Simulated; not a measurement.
BeTe (zinc blende, F-43m), the unnamed program at the PBE level (PAW), all energies at zero smearing, with the estimated change up to a 700 eV cutoff added, with one set of potentials and settings (totals compare only within such a set). Cell of 2 atoms (1 Te, 1 Be): -7073.446 eV.

| element | reference phase | E (eV/atom) |
|---|---|---|
| Te | P3_221, 3 atoms in the cell | -6979.9590 |
| Be | P6_3/mmc, 2 atoms in the cell | -92.7620 |

Formation energy per atom, worked out: (-7073.446 − 1×(-6979.9590) − 1×(-92.7620))/2 = -0.363 eV/atom (-35 kJ per mol of atoms), at 0 K, without zero-point energy or fitted corrections.

The cell was relaxed with PBE under the symmetry of its start; of distortions, only those at the zone centre were tested. The references are the lowest solids computed at this level, not always the standard phases. Scalar-relativistic: spin–orbit coupling is off unless named, which matters more the heavier the elements.

Potentials: the later of the program's two PAW sets.
